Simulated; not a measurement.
# AcBi (CsCl-type structure)

The computed numbers are results of PBE with spin–orbit coupling (two-component spinors) in a plane-wave PAW code at 600 eV, Γ-centred 8×8×8 mesh, 0.05 eV Gaussian smearing; PAW files: the program's generated set soft_2.

```
CELL_PARAMETERS angstrom
4.17533 0.00000 0.00000
0.00000 4.17533 0.00000
0.00000 0.00000 4.17533
ATOMIC_POSITIONS crystal
Ac 0.00000 0.00000 0.00000
Bi 0.50000 0.50000 0.50000
```

This is a trial structure made by placing the elements on a prototype's sites, so it needn't be the stable form.

The cell is relaxed to zero pressure at this level.

The cell has space group Pm-3m (read at 0.01 Å). In it the stress is 0.00, 0.00, 0.00, 0.00, 0.00, 0.00 GPa and the largest force component 0.000 eV/Å. Each change below starts from this cell, without further relaxation. Stress is in GPa, positive in compression, in the order xx, yy, zz, yz, xz, xy; energies are counted from the cell above and are free energies with the smearing's entropy, which match forces and stress in a metal.

**Question.** One atom was moved along a Cartesian axis, and these forces appeared. Which atom, and about how far?
| atom | Fx (eV/Å) | Fy | Fz |
| --- | --- | --- | --- |
| Ac1 | 0.000 | 0.341 | 0.000 |
| Bi2 | 0.000 | -0.341 | 0.000 |

**Answer.** Atom 2 (Bi) is moved by 0.20 Å along y; the energy changes by 34.7 meV per cell. Moving the other atom the opposite way is the same thing.

**Question.** A single strain component, atoms carried along, gave the stress -1.36, -0.59, -0.59, 0.00, 0.00, 0.00. Which component, and about how large?

**Answer.** An engineering strain of 2 % in xx; the energy changes by 6.4 meV per cell.

Cost: 3 timed runs behind this (inputs of 2 atoms) needed 45 to 91 s of wall time each, on 4 threads (processor not recorded). The program was a development build.
